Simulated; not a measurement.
BeO (wurtzite, P6_3mc) under volume change, r²SCAN in a plane-wave PAW code, shape and atoms relaxed at each volume.

| V (Å³/atom) | E − E(relaxed) (meV/atom) | P (GPa) | gap on the k-mesh (eV) |
|---|---|---|---|
| 6.232 | 45.2 | 25.33 | 9.64 |
| 6.438 | 19.1 | 15.65 | 9.25 |
| 6.643 | ___ | ___ | ___ |
| 6.849 | 0.0 | 0.00 | 8.55 |
| 7.054 | 4.1 | -6.30 | 8.23 |
| 7.259 | ___ | ___ | ___ |
| 7.465 | 34.0 | -16.53 | 7.64 |

Problem. Some entries are withheld; supply them.

Solution. 
- 7.259, E − E(relaxed) (meV/atom): 15.8
- 7.259, P (GPa): -11.78
- 7.259, gap on the k-mesh (eV): 7.93
- 6.643, E − E(relaxed) (meV/atom): 4.6
- 6.643, P (GPa): 7.27
- 6.643, gap on the k-mesh (eV): 8.89

Problem. What does a third-order Birch–Murnaghan fit give for V₀, B₀ and B′?

Solution. V₀ = 6.85 Å³/atom, B₀ = 225 GPa, B′ = 3.7.

Problem. How does the gap respond to pressure near equilibrium?

Solution. dE_g/d ln V ≈ -11.0 eV, so dE_g/dP = −(dE_g/d ln V)/B₀ ≈ 49 meV/GPa (for the gap sampled on this mesh).

The r²SCAN relaxation kept the symmetry of its start; phonons on a q-mesh show no instability.

Potentials: the later of the program's two PAW sets.
